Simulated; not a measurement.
AgI (NiAs type, space group No. 194) at seven volumes, plane-wave PAW PBEsol, shape and atoms relaxed at each. One row is withheld.

```
V (Å³/atom)  P (GPa)  gap on the k-mesh (eV)
-----------  -------  ----------------------
24.661          5.76                    0.79
25.474             ?                       ?
26.287          1.56                    0.71
27.100         -0.01                    0.68
27.913         -1.29                    0.66
28.726         -2.35                    0.64
29.539         -3.21                    0.62
```

**Question.** Fit the shown pressures and predict the withheld one.

**Answer.** P = (3/2)B₀(x^(7/2) − x^(5/2))[1 + (3/4)(B′ − 4)(x − 1)] with x = (V₀/V)^(2/3). Least squares on the six rows gives V₀ = 27.096 Å³/atom, B₀ = 47.2 GPa, B′ = 5.51. At V = 25.474, x = 1.0420 and P = 3.45 GPa. The run itself gave 3.46 GPa.

**Question.** Do the same for the gap.

**Answer.** A parabola in y = ln(V/V₀) gives E_g = 0.68 + (-0.9)y + (2)y² eV; at y = -0.0617 that is 0.75 eV. The run gave 0.75 eV.

Space group P6_3/mmc (NiAs type). The start of the workflow was typed in or built on a structure type; neither database checked (COD, Materials Project) lists it. It is not the phase usual at ambient conditions (space group No. 186, 216). Symmetry was held in the PBEsol relaxation; of distortions, only those at the zone centre were tested. No spin polarisation was allowed. Scalar-relativistic: spin–orbit coupling is off unless named, which matters more the heavier the elements.

Potentials: the later of the program's two PAW sets.
